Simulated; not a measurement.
SnSe₂ (CdI2 type, space group No. 164) at seven volumes, LDA (plane waves, PAW), shape and atoms relaxed at each. One row is withheld.

```json
[
 {"V (Å³/atom)": "22.361", "P (GPa)": "4.90"},
 {"V (Å³/atom)": "23.098", "P (GPa)": "?"},
 {"V (Å³/atom)": "23.835", "P (GPa)": "1.15"},
 {"V (Å³/atom)": "24.572", "P (GPa)": "0.00"},
 {"V (Å³/atom)": "25.309", "P (GPa)": "-0.77"},
 {"V (Å³/atom)": "26.046", "P (GPa)": "-1.21"},
 {"V (Å³/atom)": "26.783", "P (GPa)": "-1.41"}
]
```

Problem. Fit the shown pressures and predict the withheld one.

Solution. P = (3/2)B₀(x^(7/2) − x^(5/2))[1 + (3/4)(B′ − 4)(x − 1)] with x = (V₀/V)^(2/3). Least squares on the six rows gives V₀ = 24.574 Å³/atom, B₀ = 30.5 GPa, B′ = 12.45. At V = 23.098, x = 1.0422 and P = 2.71 GPa. The run itself gave 2.76 GPa.

Space group P-3m1 (CdI2 type). Symmetry was held in the LDA relaxation; of distortions, only those at the zone centre were tested. A crystal of weakly bound layers computed without a dispersion correction: the cell and the soft elastic constants depend strongly on that. Scalar-relativistic: spin–orbit coupling is off unless named, which matters more the heavier the elements.

Potentials: the later of the program's two PAW sets.
